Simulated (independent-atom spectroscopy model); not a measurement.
## B₆P: photoelectron survey

Material: B₆P, density 2.607 g/cm³ (from a DFT-relaxed cell). Simulated without chemical shifts from Dirac-Slater cross sections, dipole angular factors and TPP-2M paths; analyser transmission is flat. The TPP-2M gap parameter is set to 0, which shortens the paths if the solid is an insulator. The tabulated P 2p energy lies about 5 eV above that of elemental phosphorus, near the values of phosphates. Listed are full shells bound by more than 14 eV, with kinetic energy above 150 eV and area above 1 % of the strongest (a doublet is listed only if both partners pass the cuts on binding and kinetic energy, and then whole if its stronger partner passes 1 %); Auger lines and the 2s levels of N, O and F are left out, and shallow levels are bands in real solids.

Conditions: photon energy 1486.7 eV, 54.7° between source and analyser.

```
binding energy (eV)  assignment  relative intensity
               16.2        P 3s                 4.2
              135.3     P 2p3/2                28.1
              136.2     P 2p1/2                14.4
              188.0        B 1s               100.0
              189.3        P 2s                41.0
```

Question: How do the shares of the listed intensity compare with the atomic fractions?

Answer: B: 53.3 % of the intensity, 85.7 % of the atoms; P: 46.7 % of the intensity, 14.3 % of the atoms. Subshell cross sections and mean free paths differ from peak to peak.
